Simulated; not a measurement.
In PBE in a plane-wave PAW code, SiS$_{2}$ in the orthorhombic phase (Ibam; Si on 4a, S on 8j) relaxes to a = 6.392 Å, b = 11.113 Å, c = 5.593 Å. Si has 4 nearest neighbours from 2.15 Å (tetrahedral); S has 2 nearest neighbours from 2.15 Å (bent). Its formation energy from the elements is -682 meV/atom, with no fitted shifts.

It is gapped at this level: 3.09 eV (indirect).

Symmetry was held in the PBE relaxation. The volume lies over 15 % above that of the usual cell of this phase: another minimum, or an error of the functional. A crystal of weakly bound chains computed without a dispersion correction: the cell and the soft elastic constants depend strongly on that. The references are the lowest solids computed at this level, not always the standard phases.

Potentials: the earlier of the program's two PAW sets.
